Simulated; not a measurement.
Input:

Input:
```yaml
crystal:
  lattice:
    - [3.2023316748, 1.8488670545, 2.6338248787]
    - [-3.2023316748, 1.8488670545, 2.6338248787]
    - [0.0, -3.697734109, 2.6338248787]
  atoms:
    - { symbol: Rb, position: [0.5134145559, 0.5134145559, 0.5134145559] }
    - { symbol: I, position: [0.0009248532, 0.0009248532, 0.0009248532] }
    - { symbol: O, position: [0.0369116072, 0.6035273765, 0.0369116072] }
    - { symbol: O, position: [0.0369116072, 0.0369116072, 0.6035273765] }
    - { symbol: O, position: [0.6035273765, 0.0369116072, 0.0369116072] }
kpoints:
  mp_grid: { grid: [6, 6, 6] }
hamiltonian:
  xc: r2scan
  pseudopotentials: { kind: paw }
scf:
  occupations: { method: gaussian, width: 0.01 }
relax:
  f_tol: 0.01
  max_steps: 60
  cell: { stress_tol: 0.015 }
output: { eigenvalues: true }
```

Output (shortened):

```
Pseudopotential: Rb, paw, valence charge 9
Pseudopotential: I, paw, valence charge 17
Pseudopotential: O, paw, valence charge 6
Functional definition: r2SCAN
Crystal: 5 atoms, lattice volume = 93.564 Å³
Basis set: ecut = 500 eV, 2373 PW (Γ), exchange–correlation on 144×144×144 points (64 copies of the dense FFT grid, shifted against one another)
Bands: 27, of which v1, the nominal top of the filled ones, is band 22 counted from 1 (21 counted from 0)
Symmetry: 6 space group operations
Space group: R3m (ITA 160), of the structure as read, at distance tolerance 4.5e-5 Å
k-points: 32 of 216 (time reversal used)
SCF iter   1: F=—  HF=-12508.934307 eV  |F-HF|=—  |Δ(HF+E_count)|=         —  Δρ=6.80e-3  dr2=3.93e-2  dr2_τ=2.25e-1  ethr=1.77e-3  ⟨swp⟩=7.5  Hψ=5065  notcnv=0
preconditioner: auto → Resta (q_TF=auto, 2.406 Å⁻¹)
SCF iter   2: F=—  HF=-12508.997033 eV  |F-HF|=—  |Δ(HF+E_count)|=   6.27e-2  Δρ=4.07e-3  dr2=6.99e-3  dr2_τ=9.95e-4  ethr=8.94e-5  ⟨swp⟩=3.0  Hψ=1889  notcnv=0  defer=32
SCF iter   3: F=—  HF=-12508.996922 eV  |F-HF|=—  |Δ(HF+E_count)|=   1.11e-4  Δρ=1.11e-3  dr2=9.71e-4  dr2_τ=1.49e-4  ethr=1.59e-5  ⟨swp⟩=4.0  Hψ=1727  notcnv=0  defer=32
SCF iter   4: F=—  HF=-12508.996911 eV  |F-HF|=—  |Δ(HF+E_count)|=   1.07e-5  Δρ=2.61e-4  dr2=4.57e-5  dr2_τ=5.38e-6  ethr=2.21e-6  ⟨swp⟩=2.8  Hψ=1417  notcnv=0  defer=32
SCF iter   5: F=—  HF=-12508.996928 eV  |F-HF|=—  |Δ(HF+E_count)|=   1.67e-5  Δρ=7.52e-5  dr2=5.77e-6  dr2_τ=5.10e-7  ethr=1.04e-7  ⟨swp⟩=2.0  Hψ=1612  notcnv=0  defer=32
SCF iter   6: F=—  HF=-12508.996929 eV  |F-HF|=—  |Δ(HF+E_count)|=   1.27e-6  Δρ=2.03e-5  dr2=4.18e-7  dr2_τ=3.07e-8  ethr=1.31e-8  ⟨swp⟩=2.0  Hψ=1536  notcnv=0  defer=32
SCF iter   7: F=-12508.996929 eV  HF=-12508.996929 eV  |F-HF|=1.30e-8  |Δ(HF+E_count)|=   3.09e-7  Δρ=4.53e-6  dr2=2.12e-8  dr2_τ=1.15e-9  ethr=2.27e-10  ⟨swp⟩=11.7  Hψ=4442  notcnv=0
SCF 1 converged in 7 iterations: F = -12508.996929 eV  dr2 = 2.12e-8
relax step   1: F+E_penalty+E_count = -12508.99692934 eV  Δ(F+E_penalty+E_count) = +0.000e0 eV  max|allowed force component| = 8.668e-3 eV/Å  Δτ_max = 0.0000 Å  P = -0.005 GPa  Ω = 93.564 Å³  (7 SCF iters, dr2 threshold 1.00e-7 eV, accepted)
Crystal: 5 atoms, lattice volume = 93.646 Å³
Basis set: ecut = 500 eV, 2385 PW (Γ), exchange–correlation on 144×144×144 points (64 copies of the dense FFT grid, shifted against one another)
iter 1 solved again at ethr=2.78e-8 eV; its pass at ethr=3.10e-3 eV (dr2=1.22e-5 eV) is discarded
SCF iter   1: F=—  HF=-12508.996868 eV  |F-HF|=—  |Δ(HF+E_count)|=         —  Δρ=1.84e-4  dr2=1.32e-5  dr2_τ=1.14e-4  ethr=2.78e-8  ⟨swp⟩=3.0  Hψ=4743  notcnv=0
preconditioner: auto → Resta (q_TF=auto, 2.406 Å⁻¹)
SCF iter   2: F=—  HF=-12508.996910 eV  |F-HF|=—  |Δ(HF+E_count)|=   4.21e-5  Δρ=9.78e-5  dr2=4.79e-6  dr2_τ=2.63e-7  ethr=2.78e-8  ⟨swp⟩=2.0  Hψ=1568  notcnv=0
SCF iter   3: F=—  HF=-12508.996908 eV  |F-HF|=—  |Δ(HF+E_count)|=   1.50e-6  Δρ=4.18e-5  dr2=1.37e-6  dr2_τ=2.05e-7  ethr=1.09e-8  ⟨swp⟩=2.5  Hψ=1372  notcnv=0
SCF iter   4: F=—  HF=-12508.996911 eV  |F-HF|=—  |Δ(HF+E_count)|=   2.60e-6  Δρ=1.05e-5  dr2=7.26e-8  dr2_τ=5.07e-9  ethr=3.11e-9  ⟨swp⟩=2.0  Hψ=1152  notcnv=0
SCF iter   5: F=—  HF=-12508.996911 eV  |F-HF|=—  |Δ(HF+E_count)|=   4.50e-8  Δρ=4.19e-6  dr2=1.92e-8  dr2_τ=1.78e-9  ethr=1.65e-10  ⟨swp⟩=2.0  Hψ=1408  notcnv=0
SCF iter   6: F=-12508.996911 eV  HF=-12508.996911 eV  |F-HF|=2.26e-10  |Δ(HF+E_count)|=   1.58e-9  Δρ=1.48e-6  dr2=1.71e-9  dr2_τ=1.16e-10  ethr=3.97e-12  ⟨swp⟩=4.2  Hψ=4673  notcnv=0
SCF 2 converged in 6 iterations: F = -12508.996911 eV  dr2 = 1.71e-9
relax step   2: F+E_penalty+E_count = -12508.99691107 eV  Δ(F+E_penalty+E_count) = +1.827e-5 eV  max|allowed force component| = 1.513e-2 eV/Å  Δτ_max = 0.0012 Å  P = -0.014 GPa  Ω = 93.646 Å³  energy of the carried Pulay correction = -2.806e-5 eV  (6 SCF …
Crystal: 5 atoms, lattice volume = 93.647 Å³
iter 1 solved again at ethr=5.94e-9 eV; its pass at ethr=3.10e-3 eV (dr2=2.61e-6 eV) is discarded
SCF iter   1: F=—  HF=-12508.996916 eV  |F-HF|=—  |Δ(HF+E_count)|=         —  Δρ=6.89e-5  dr2=2.42e-6  dr2_τ=1.26e-5  ethr=5.94e-9  ⟨swp⟩=3.0  Hψ=4541  notcnv=0
preconditioner: auto → Resta (q_TF=auto, 2.406 Å⁻¹)
SCF iter   2: F=—  HF=-12508.996917 eV  |F-HF|=—  |Δ(HF+E_count)|=   1.36e-6  Δρ=3.83e-5  dr2=8.00e-7  dr2_τ=3.60e-8  ethr=5.50e-9  ⟨swp⟩=2.0  Hψ=1342  notcnv=0
SCF iter   3: F=—  HF=-12508.996917 eV  |F-HF|=—  |Δ(HF+E_count)|=   4.05e-8  Δρ=1.76e-5  dr2=2.31e-7  dr2_τ=3.90e-8  ethr=1.82e-9  ⟨swp⟩=2.1  Hψ=1381  notcnv=0
SCF iter   4: F=-12508.996917 eV  HF=-12508.996917 eV  |F-HF|=2.83e-9  |Δ(HF+E_count)|=   4.80e-8  Δρ=3.38e-6  dr2=6.77e-9  dr2_τ=4.63e-10  ethr=3.25e-11  ⟨swp⟩=4.9  Hψ=4410  notcnv=0
SCF 3 converged in 4 iterations: F = -12508.996917 eV  dr2 = 6.77e-9
relax step   3: F+E_penalty+E_count = -12508.99691699 eV  Δ(F+E_penalty+E_count) = -5.917e-6 eV  max|allowed force component| = 3.237e-3 eV/Å  Δτ_max = 0.0005 Å  P = -0.002 GPa  Ω = 93.647 Å³  energy of the carried Pulay correction = -2.801e-5 eV  (4 SCF …
Crystal: 5 atoms, lattice volume = 93.647 Å³
iter 1 solved again at ethr=4.82e-7 eV; its pass at ethr=3.10e-3 eV (dr2=2.12e-4 eV) is discarded
SCF iter   1: F=—  HF=-12508.996929 eV  |F-HF|=—  |Δ(HF+E_count)|=         —  Δρ=4.04e-5  dr2=3.89e-8  dr2_τ=2.63e-9  ethr=4.82e-7  ⟨swp⟩=3.5  Hψ=7269  notcnv=0
preconditioner: auto → Resta (q_TF=auto, 2.406 Å⁻¹)
SCF iter   2: F=—  HF=-12508.996942 eV  |F-HF|=—  |Δ(HF+E_count)|=   1.29e-5  Δρ=2.03e-5  dr2=1.06e-8  dr2_τ=1.94e-7  ethr=8.84e-11  ⟨swp⟩=3.0  Hψ=2203  notcnv=0
SCF iter   3: F=—  HF=-12508.996942 eV  |F-HF|=—  |Δ(HF+E_count)|=   1.42e-7  Δρ=5.50e-6  dr2=2.14e-9  dr2_τ=1.35e-8  ethr=2.41e-11  ⟨swp⟩=2.0  Hψ=1408  notcnv=0
SCF iter   4: F=—  HF=-12508.996942 eV  |F-HF|=—  |Δ(HF+E_count)|=   9.90e-9  Δρ=3.86e-7  dr2=1.40e-10  dr2_τ=2.93e-11  ethr=4.85e-12  ⟨swp⟩=2.0  Hψ=1318  notcnv=0
SCF iter   5: F=—  HF=-12508.996942 eV  |F-HF|=—  |Δ(HF+E_count)|=  3.82e-11  Δρ=3.28e-7  dr2=3.74e-11  dr2_τ=3.61e-11  ethr=1.00e-12  ⟨swp⟩=1.0  Hψ=865  notcnv=0
SCF iter   6: F=-12508.996942 eV  HF=-12508.996942 eV  |F-HF|=0.00e0  |Δ(HF+E_count)|=  1.09e-11  Δρ=4.17e-8  dr2=1.01e-12  dr2_τ=1.32e-13  ethr=1.00e-12  ⟨swp⟩=6.1  Hψ=5031  notcnv=0
SCF 4 converged in 6 iterations: F = -12508.996942 eV  dr2 = 1.01e-12
relax step   4: F+E_penalty+E_count = -12508.99694166 eV  Δ(F+E_penalty+E_count) = -2.467e-5 eV  max|allowed force component| = 3.258e-3 eV/Å  Δτ_max = 0.0000 Å  P = -0.002 GPa  Ω = 93.647 Å³  stress off target by 3.29e-3 GPa  SCF on the basis re-selected at …
basis re-selected at this cell: Δ(F+E_penalty+E_count) = -2.467e-5 eV, ΔP =  0.000 GPa vs the last step
the relaxation is at rest under the 6 symmetry operations that the run kept from its start: a minimum is not shown …
SCF converged after 6 iterations
Stability not checked: this state was not tested for a lower state beside it, because too few of the mixer's solves of this state at the end of the SCF gave a …
Free energy (F): -12508.996942 eV
Harris-Foulkes:  -12508.996942 eV  (|F-HF|=0.00e0)
Internal energy: -12508.996942 eV  (E = F + TS)
E sigma→0 (E₀):  -12508.996942 eV
Fermi energy:    6.588111 eV
--- Per-component energies (eV) ---
  E_band       = -548.237354
  E_kinetic    = 912.024432
  E_local      = -3995.562868  (includes V_loc(G=0)·N_el)
  E_nonlocal   = 223.403669
  E_hartree    = 1728.005640
  E_xc         = -465.812911
  E_vxc        = -609.601493  (∫ρ·V_xc dr)
  E_paw        = -7951.962880  (= ΣΔE_a)
  E_vpaw       = -572.559253  (= ΣTr[D̂ρ^β])
  E_aug_tail   = 0.003073  (compensation charges beyond the density's cutoff)
  E_vtau       = 38.043783  (kinetic-family band-sum trace: ∫τ·v_τ [+ j·A + Jᵃ·Aᵃ] dr)
  E_ewald      = -2958.925400
  E_core_change = -0.169697  (= ΣΔE_core)
  E_smearing   =  0.000000  (= −TS)
  E_closure    = 0.000000  (closes the sum)
  Σ components = -12508.996942   (vs F -12508.996942, Δ=0.00e0)
  [band-id]    e_kinetic+e_local+e_nonlocal+2·e_hartree+e_vxc+e_vpaw+e_augmentation_tail+e_vtau = -548.237376   (vs E_band -548.237354, Δ=-2.28e-5)
--- Forces (eV/Å), atoms counted from 1 ---
  atom   1  Rb     0.00000000     0.00000000    -0.00070598
  atom   2  I      0.00000000     0.00000000    -0.00325969
  atom   3  O      0.00026557    -0.00015333     0.00131896
  atom   4  O      0.00000000     0.00030665     0.00131896
  atom   5  O     -0.00026557    -0.00015333     0.00131896
  max |Σ_I F_I| component: 8.79e-6 eV/Å
--- Stress (GPa, compression-positive) ---
       -0.003285       0.000000       0.000000
        0.000000      -0.003285       0.000000
        0.000000       0.000000       0.001209
  P = ⅓ Tr σ = -0.0018 GPa (-0.018 kbar)
--- Band table (eV; the first three rows and the last of 32) ---
  k-point 0: bands = ["-42.9461", "-42.9461", "-42.8169", "-42.8169", "-42.7571", "-20.4190", "-16.0687", "-13.1467", "-13.1467", "-4.6488", "-3.9850", "-3.9652", "-3.9652", "-1.1500", "-1.1500", "-0.8911", "3.3084", "3.3084", "3.6337", "3.6337", "3.6914", …
  k-point 1: bands = ["-42.9461", "-42.9461", "-42.8169", "-42.8168", "-42.7571", "-20.4159", "-16.0367", "-13.2030", "-13.1451", "-4.9094", "-4.0062", "-3.9549", "-3.9484", "-1.1379", "-1.1286", "-0.3646", "3.2120", "3.2372", "3.4476", "3.6123", "3.7985", …
  k-point 2: bands = ["-42.9462", "-42.9459", "-42.8169", "-42.8167", "-42.7571", "-20.4097", "-15.9686", "-13.3195", "-13.1417", "-5.3172", "-4.0117", "-3.9339", "-3.9324", "-1.1137", "-1.1002", "0.5946", "3.0567", "3.0993", "3.4215", "3.5600", "3.7920", …
  k-point 31: bands = ["-42.9456", "-42.9456", "-42.8167", "-42.8167", "-42.7572", "-20.3919", "-15.6144", "-13.4408", "-13.4408", "-7.0252", "-4.1127", "-4.1006", "-4.1006", "0.9577", "0.9577", "1.0818", "2.5352", "2.5352", "3.9188", "3.9188", "4.3041", …
--- Relaxed structure (3 steps of the walk, 3 accepted, 1 SCFs on fresh bases) ---
  F+E_penalty+E_count = -12508.99694166 eV   max|allowed force component| = 3.258e-3 eV/Å   (the final SCF, on the basis selected at the relaxed cell)
  cell:  # Å, volume = 93.6471 Å³
    - [3.202601183114911, 1.8490226551784077, 2.6357111767418133]
    - [-3.202601183114911, 1.8490226551784077, 2.6357111767418133]
    - [0.0, -3.698045310356815, 2.6357111767418133]
  atoms:
    - { symbol: Rb, position: [0.5132666449640821, 0.5132666449640821, 0.5132666449640821] }
    - { symbol: I, position: [0.0009104368997100176, 0.0009104368997100176, 0.0009104368997100175] }
    - { symbol: O, position: [0.036921249795825284, 0.6036704185445574, 0.03692124979582537] }
    - { symbol: O, position: [0.03692124979582534, 0.03692124979582534, 0.6036704185445573] }
    - { symbol: O, position: [0.6036704185445574, 0.036921249795825284, 0.03692124979582537] }
```

Cost: very roughly 70 core-seconds on shared cores.

The workflow started from a Materials Project entry (that database holds measured and hypothetical structures alike); the Crystallography Open Database copy checked does not list it. Whether it is the stable phase at ambient conditions was not checked. The cell was relaxed with r²SCAN under the symmetry of its start; whether a distortion lowers the energy is not shown. Scalar-relativistic: spin–orbit coupling is off unless named, which matters more the heavier the elements.

Potentials: the later of the program's two PAW sets.

The program is a plane-wave DFT code.
